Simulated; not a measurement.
Is this Sc3Ge stable against decomposition?

All numbers below come from DFT PBE, scalar-relativistic, plane waves, PAW. Settings: cutoff 420 eV, Γ-centred meshes spaced at most about 0.3 Å⁻¹, and about 0.25 Å⁻¹ or finer for metals (2π included), Gaussian smearing. Spin is collinear in cells that carry moments; the others ran without spin or lost their moments.

Formation energies are uncorrected and refer to the elements' standard structures at the same level.

Temperature and zero-point effects are left out. Another magnetic order may lie lower.

The competitors are the elements and 4 reference phases of this chemical system (from databases or known types: Sc5Ge3, Sc5Ge4, ScGe, ScGe2), relaxed at the same level; other known phases may be missing.

The candidate was reached from: Fe3Pt type (P4/mmm), changed on relaxing.

```cif
data_structure
_symmetry_space_group_name_H-M 'P 1'
_symmetry_Int_Tables_number 1
_cell_length_a 4.3643
_cell_length_b 4.3643
_cell_length_c 4.3643
_cell_angle_alpha 90.000
_cell_angle_beta 90.000
_cell_angle_gamma 90.000
_cell_volume 83.13
loop_
_atom_site_label
_atom_site_type_symbol
_atom_site_fract_x
_atom_site_fract_y
_atom_site_fract_z
_atom_site_occupancy
Sc1 Sc 0.00000 0.00000 0.50000 1
Sc2 Sc 0.00000 0.50000 0.00000 1
Sc3 Sc 0.50000 0.00000 0.00000 1
Ge1 Ge 0.50000 0.50000 0.50000 1
```

The lowest competing mixture at this composition:

```tsv
phase	space group	source	share of atoms	ΔE_f (eV/atom)
Sc	-	element	0.3333	0.000
Sc5Ge3	P6_3/mcm (No. 193)	Materials Project	0.6667	-0.846
```

Question: What are the hull's energy here, the candidate's formation energy and its margin?

Answer: The hull lies at -0.564 eV/atom, the weighted sum of the last column. The candidate has -0.404 eV/atom, which is 160 meV/atom above it (161 meV/atom from unrounded values). The candidate matches no cell in the subsets of the Crystallography Open Database and the Materials Project at hand. It is metastable at best. Whether it is a true minimum wasn't tested by phonons. It has the Cu3Au (L1_2) type. It carries parallel moments up to 0.5 μB.
